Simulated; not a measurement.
How far is this FePt2 from the hull?

Computed with DFT PBE, scalar-relativistic, plane waves, PAW. Settings: cutoff 420 eV, Γ-centred meshes spaced at most about 0.3 Å⁻¹, and about 0.25 Å⁻¹ or finer for metals (2π included), Gaussian smearing. Spin is collinear.

The zero of energy is the elements' standard structures at the same level; no fitted shifts are applied.

Temperature and zero-point effects are left out. These runs have no spin–orbit coupling, which can matter for Pt. Another magnetic order may lie lower.

The competitors are the elements and 4 reference phases of this chemical system (from databases or known types: Fe2Pt, Fe3Pt, FePt, FePt3), relaxed at the same level; other known phases may be missing.

The candidate was reached from: Fe and Pt ordered on hcp sites.

Space group P-62m (No. 189). a = 4.787 Å, b = 4.787 Å, c = 4.446 Å, α = 90.00°, β = 90.00°, γ = 120.00°
| atom | site | symmetry | x | y | z |
| --- | --- | --- | --- | --- | --- |
| Fe | 2d | -6.. | 0.6667 | 0.3333 | 0.5000 |
| Pt | 3f | m2m | 0.6593 | 0.0000 | 0.0000 |
| Pt | 1b | -62m | 0.0000 | 0.0000 | 0.5000 |

The lowest competing mixture at this composition:

```json
{"phase": "FePt", "space group": "P4/mmm (No. 123)", "source": "COD", "share of atoms": "0.3333", "ΔE_f (eV/atom)": "-0.229"}
{"phase": "FePt3", "space group": "Pm-3m (No. 221)", "source": "COD", "share of atoms": "0.6667", "ΔE_f (eV/atom)": "-0.194"}
```

Task: What are the hull's energy here, the candidate's formation energy and its margin?

Result: The hull lies at -0.206 eV/atom, the weighted sum of the last column. The candidate has -0.151 eV/atom, which is 55 meV/atom above it. The candidate matches no cell in the subsets of the Crystallography Open Database and the Materials Project at hand. It is metastable at best. Whether it is a true minimum wasn't tested by phonons. It carries parallel moments up to 3.1 μB.
